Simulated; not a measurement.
Gaps differ from one level of theory to the next, and quantities that depend exponentially on the gap inherit the difference many times over.

GaAs is included as a familiar case. T = 500 K, k_BT = 0.04309 eV. HSE06 is the comparison here, not the truth.

Computed with a plane-wave PAW program. the r²SCAN gap: r²SCAN, on the r²SCAN cell; the HSE06 gap: HSE06, on the r²SCAN cell. The D4 dispersion term is added in values of the rows LiH3O2 (C2/m, mS24).

Runs started from generated or typed cells of the structure named: GaAs. Not checked to be the ambient phase: LiH3O2 (C2/m, mS24); SrP (P-62m, hP12). No claim is made that these are known or stable phases: MgCdS2 (P4/mmm, tP4). Spin–orbit coupling is left out unless named; in separate runs it moves the gap by GaAs −0.10 eV (r²SCAN); it moves the gap of SrP (P-62m, hP12), MgCdS2 (P4/mmm, tP4) by under 0.05 eV.

The figures follow from the printed values by these rules: opening = HSE06 − r²SCAN; ratio = HSE06/r²SCAN; n_i ∝ exp(−E_g/2k_BT), so decades = opening/(2k_BT ln 10); edge shift = 1239.8 nm × (1/first gap − 1/last gap).

| crystal | r²SCAN gap (eV) | HSE06 gap (eV) | opening (eV) | ratio | change in n_i (decades) | edge shift (nm) |
|---|---|---|---|---|---|---|
| LiH3O2 (C2/m, mS24) | 5.52 | 6.77 | 1.250 | 1.23 | 6.3 | 41.5 |
| SrP (P-62m, hP12) | 0.75 | 1.13 | 0.380 | 1.51 | 1.9 | 556 |
| MgCdS2 (P4/mmm, tP4) | 0.73 | 1.23 | 0.850 | 1.68 | 4.3 | 690 |
| GaAs (zinc blende), reference | 0.96 | 1.36 | 0.400 | 1.42 | 2.0 | 380 |

### Question
In one row the value of «opening (eV)» was worked out wrongly and carried along the row. Which row, and what follows once it is corrected?

### Answer
The row of MgCdS2 (P4/mmm, tP4) shows 0.850. From its own inputs, gap opening: 1.23 − 0.73 = 0.500 eV. Carried on: change in n_i: 0.500/(2 × 0.04309 × 2.3026) = 2.5 decades. The other rows agree with the rules.

With the correction: In order of gap opening, highest first: LiH3O2 (C2/m, mS24) (1.250 ± 0.099), MgCdS2 (P4/mmm, tP4) (0.500 ± 0.099) ≈ GaAs (0.400 ± 0.099) ≈ SrP (P-62m, hP12) (0.380 ± 0.099). The ± follows from allowances picked for this note (r²SCAN gap 0.07 eV, HSE06 gap 0.07 eV), carried to first order and added in quadrature; ≈ joins neighbours closer than their two ± added in quadrature.

All gaps of a row belong to one cell; the dearer levels use coarser meshes. Where several phases of a formula are at hand, those over 0.1 eV/atom above the lowest were not drawn (by r²SCAN where it compared them, else by the largest value; a layered or molecular lowest phase counts only with a dispersion term); other phases could lie lower still. Crystals of Pb, Bi, Tl or Hg, those whose gap spin–orbit coupling moves by over 0.3 eV, and those of Te, I or Sb with no such test at hand were not drawn. The rows are a sample and no shortlist: familiar crystals first, some related and some not, whatever their agreement with measurement; tables with many equal figures were not kept. Limits of the draw: first gap over 0.2 eV; no magnets, V to Ni, Ru, Rh, Os or Ir; no unfamiliar magnets, and cubic perovskites only if shown or known to be stable. As a rule kept out of such tables: 4f compounds, open-shell compounds run without a Hubbard term, cells found unstable in the tests at hand, cells close to a higher symmetry, and runs set to a pressure or over 12 % in volume from the crystal's fullest run.
